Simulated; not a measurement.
Ti2CO2:
```yaml
crystal:
  lattice:
    - [3.01398, 0.00000, 0.00000]
    - [-1.50699, 2.61018, 0.00000]
    - [0.00000, 0.00000, 35.00000]
  atoms:
    - { symbol: O, position: [0.33333, 0.66667, 0.43718] }
    - { symbol: Ti, position: [0.66667, 0.33333, 0.46274] }
    - { symbol: C, position: [0.00000, 0.00000, 0.50000] }
    - { symbol: Ti, position: [0.33333, 0.66667, 0.53726] }
    - { symbol: O, position: [0.66667, 0.33333, 0.56282] }
```
Free-standing layer in the xy plane with vacuum along z and no interaction between images.

Relaxed with r²SCAN+D4. Special points in fractions of this cell's reciprocal vectors: Γ (0.000, 0.000, 0.000); M (0.500, 0.000, 0.000); K (0.333, 0.333, 0.000).

Question: List the band energies nearest the valence-band maximum at these points for DFT-r²SCAN+D4 with PAW potentials.

Answer: In eV from the valence-band maximum; about four levels below and three above (degenerate sets whole), none deeper than 8.9 eV; points with the same levels are listed once.

```json
[
 {"k": "Γ", "below": "-4.78 -1.20 0.00 0.00", "above": "0.84 0.84 1.69 1.69"},
 {"k": "M", "below": "-4.33 -3.75 -2.02 -1.62", "above": "0.54 1.83 2.43"},
 {"k": "K", "below": "-4.38 -4.38 -3.32 -3.02 -3.02", "above": "1.36 1.81 1.81"}
]
```

Space group P-3m1 (M2XT2 MXene (fcc sites)-type). The layer was typed in or built on a layer type; whether it exists free-standing was not checked. Symmetry was held in the r²SCAN+D4 relaxation; its stability against distortions is not shown here. No spin polarisation was allowed.

Potentials: the later of the program's two PAW sets.
